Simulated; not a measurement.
**Settings compared: LiZn**

Run with:

```bash
dft run input.yaml --threads 1 --pin off --max-ram 2560MiB --backend cpu --events-out ev --progress --plain --runs-dir out
```

input.yaml:

```yaml
crystal:
  lattice:
    - [2.947616, 4.423474, 0.0]
    - [2.947616, -4.423474, 0.0]
    - [0.0, 0.0, -4.271788]
  atoms:
    - { symbol: Li, position: [0.368, 0.632, 0.75] }
    - { symbol: Li, position: [0.632, 0.368, 0.25] }
    - { symbol: Zn, position: [0.3, 0.124, 0.75] }
    - { symbol: Zn, position: [0.7, 0.876, 0.25] }
    - { symbol: Zn, position: [0.124, 0.3, 0.25] }
    - { symbol: Zn, position: [0.876, 0.7, 0.75] }
    - { symbol: Li, position: [0.814, 0.186, 0.75] }
    - { symbol: Li, position: [0.186, 0.814, 0.25] }
  symmetry: { tolerance: 0.0003 }
kpoints:
  mp_grid: { grid: [4, 4, 4], shift: [0, 0, 0] }
magnetization:
  spin_polarized: false
scf:
  occupations: { method: fermi_dirac }
hamiltonian:
  pseudopotentials: { kind: paw }
  xc: r2scan
basis:
  ecutwfc: 500
output:
  forces: true
  stress: true
  eigenvalues: true
```

Origin of the cell: a known structure type with other elements, at an estimated volume, so it need not be a known compound.

The smearing width isn't typed, so it takes its default of 0.1 eV.

Output of this run (shortened):

```
Pseudopotentials: kind: paw
Pseudopotential: Li, paw, valence charge 3, recommended cutoff 500 eV (meta_gga), Li.paw
Pseudopotential: Zn, paw, valence charge 12, recommended cutoff 500 eV (meta_gga), Zn.paw
Functional definition: r2SCAN
  exchange = r2scan_x(k0 = k0, k1 = k1, a1 = a1)
  correlation = r2scan_c
Crystal: 8 atoms, lattice volume = 111.397 Å³
Basis set: ecut = 500 eV, 2825 PW (Γ), exchange–correlation on 160×160×128 points (64 copies of the dense FFT grid, shifted against one another)
Bands: 38, of which v1, the nominal top of the filled ones, is band 30 counted from 1 (29 counted from 0)
Symmetry: 8 space group operations
Space group: Cmcm (ITA 63), of the structure as read, at distance tolerance 1.4e-3 Å
[… 6 lines left out …]
Initial density: superposition of atomic densities (neutral atoms: chi_scale 0, normalization atom), corrected by the library's trained network
Functional: x = r2scan, c = r2scan; τ floored in thin density (d = 2e-4 eV/Å³)
SCF iter   1: F=—  HF=-14124.122588 eV  Δρ=1.81e-2  dr2=2.23e-1  dr2_τ=8.49e-3  defer=3
SCF iter   2: F=—  HF=-14124.129021 eV  Δρ=2.61e-3  dr2=1.10e-2  dr2_τ=8.85e-4  defer=24
SCF iter   3: F=—  HF=-14124.118456 eV  Δρ=3.22e-3  dr2=1.50e-2  dr2_τ=3.21e-5  defer=24
SCF iter   4: F=—  HF=-14124.115245 eV  Δρ=9.12e-4  dr2=2.33e-3  dr2_τ=7.19e-6  defer=24
SCF iter   5: F=—  HF=-14124.115076 eV  Δρ=2.67e-4  dr2=1.89e-4  dr2_τ=8.31e-7  defer=24
SCF iter   6: F=—  HF=-14124.115077 eV  Δρ=1.02e-4  dr2=1.48e-5  dr2_τ=8.00e-8  defer=24
SCF iter   7: F=—  HF=-14124.115085 eV  Δρ=2.01e-5  dr2=4.97e-7  dr2_τ=7.65e-9  defer=24
SCF iter   8: F=-14124.115086 eV  HF=-14124.115086 eV  Δρ=6.37e-6  dr2=5.41e-8  dr2_τ=3.74e-10
SCF 1 converged in 8 iterations: F = -14124.115086 eV  dr2 = 5.41e-8
SCF converged after 8 iterations
Free energy (F): -14124.115086 eV
Harris-Foulkes:  -14124.115086 eV  (|F-HF|=1.76e-8)
Internal energy: -14124.013783 eV  (E = F + TS)
E sigma→0 (E₀):  -14124.064434 eV
Entropy (-TS):   -0.101302 eV (-12.663 meV/atom)
Fermi energy:    6.932978 eV
--- Per-component energies (eV) ---
  E_band       = -302.065067
  E_kinetic    = 614.245306
  E_local      = -7709.747725  (includes V_loc(G=0)·N_el)
  E_nonlocal   = 2315.317955
  E_hartree    = 3204.993340
  E_xc         = -541.605540
  E_vxc        = -282.054244  (∫ρ·V_xc dr)
  E_paw        = -7465.101365  (= ΣΔE_a)
  E_vpaw       = -1667.309522  (= ΣTr[D̂ρ^β])
  E_aug_tail   = -0.000612  (compensation charges beyond the density's cutoff)
  E_vtau       = 17.487126  (kinetic-family band-sum trace: ∫τ·v_τ [+ j·A + Jᵃ·Aᵃ] dr)
  E_ewald      = -4541.384668
  E_core_change = -0.730475  (= ΣΔE_core)
  E_smearing   = -0.101302  (= −TS)
  Σ components = -14124.115086   (vs F -14124.115086, Δ=0.00e0)
--- Forces (eV/Å), atoms counted from 1 ---
  atom   1  Li     0.000000     0.113341     0.000000
[… 2 lines left out …]
  atom   4  Zn    -0.234562     0.052188     0.000000
  atom   5  Zn     0.234562     0.052188    -0.000000
  atom   6  Zn    -0.234562    -0.052188     0.000000
  atom   7  Li     0.000000     0.024077     0.000000
  atom   8  Li     0.000000    -0.024077    -0.000000
  max |Σ_I F_I| component: 2.78e-17 eV/Å
--- Stress (GPa, compression-positive) ---
        4.741597      -0.000000       0.000000
       -0.000000       2.285238       0.000000
        0.000000       0.000000       2.959344
  P = ⅓ Tr σ = 3.3287 GPa (33.287 kbar)
```

The same input was run again with these changes:

1. `basis.ecutwfc` 500 → "550 eV"; `scf.occupations.method` fermi_dirac → gaussian; `scf.occupations.width` default → 0.025
2. `scf.mixing.preconditioner` default → kerker; `scf.initial_density.chi_scale` default → 0.0
3. `scf.algorithm` default → density_mixing
4. `scf.occupations.method` fermi_dirac → methfessel_paxton; `scf.occupations.width` default → 0.15; `scf.initial_density.chi_scale` default → 0.0

| run | end | SCF iterations | P (GPa) | max force component (eV/Å) | moment (μB) | ΔE(σ→0) (meV/atom) |
| --- | --- | --- | --- | --- | --- | --- |
| base | converged | 8 | 3.33 | 0.235 | – | 0 |
| 1 | converged | 8 | 3.32 | 0.251 | – | 1.26 |
| 2 | converged | 9 | 3.33 | 0.235 | – | 0.00 |
| 3 | converged | 8 | 3.33 | 0.235 | – | 0.00 |
| 4 | converged | 9 | 3.34 | 0.249 | – | 0.87 |

Energies are compared only where functional, datasets, charge and starting cell are the same.

Caveats of the base run: the k mesh is coarse if the cell is a metal.

The base run ran for 11 s on 1 thread of Intel(R) Xeon(R) Platinum 8488C (Sapphire Rapids), with other jobs on the host, peak memory 0.68 GiB, from the program's own first density.
